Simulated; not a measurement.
A starting guess for NbSiO:

```yaml
crystal:
  lattice:
    - [3.15100, 0.00000, 0.00000]
    - [0.00000, 3.15100, 0.00000]
    - [0.00000, 0.00000, 7.19650]
  atoms:
    - { symbol: Nb, position: [0.00000, 0.50000, 0.73083] }
    - { symbol: Nb, position: [0.50000, 0.00000, 0.26917] }
    - { symbol: Si, position: [0.00000, 0.00000, 0.00000] }
    - { symbol: Si, position: [0.50000, 0.50000, 0.00000] }
    - { symbol: O, position: [0.50000, 0.00000, 0.62254] }
    - { symbol: O, position: [0.00000, 0.50000, 0.37746] }
```

Spin-polarised; directions of the starting spins, atom by atom: ↑ ↑ 0 0 0 0.

Problem. What pressure and largest force component does the unnamed program at the PBE level (PAW) find here?

Solution. 16.4 GPa and 4.17 eV/Å.

Problem. Cell and atoms are relaxed under the start's symmetry. What changes?

Solution. The volume grows by 4.6 % and the energy changes by -185 meV/atom; space group P4/nmm. Structure at the end of this first relaxation, on a coarse k-mesh:
```yaml
crystal:
  lattice:
    - [3.28152, 0.00000, 0.00000]
    - [0.00000, 3.28152, 0.00000]
    - [0.00000, 0.00000, 6.94392]
  atoms:
    - { symbol: Nb, position: [0.00000, 0.50000, 0.70181] }
    - { symbol: Nb, position: [0.50000, 0.00000, 0.29819] }
    - { symbol: Si, position: [0.00000, 0.00000, 0.00000] }
    - { symbol: Si, position: [0.50000, 0.50000, 0.00000] }
    - { symbol: O, position: [0.50000, 0.00000, 0.60810] }
    - { symbol: O, position: [0.00000, 0.50000, 0.39190] }
```

The start of the workflow was typed in or built on a structure type; neither database checked (COD, Materials Project) lists it. Whether it is the stable phase at ambient conditions was not checked. The cell was relaxed with PBE under the symmetry of its start; whether a distortion lowers the energy is not shown. The workflow began spin-polarised and lost its moments.

Potentials: the later of the program's two PAW sets.
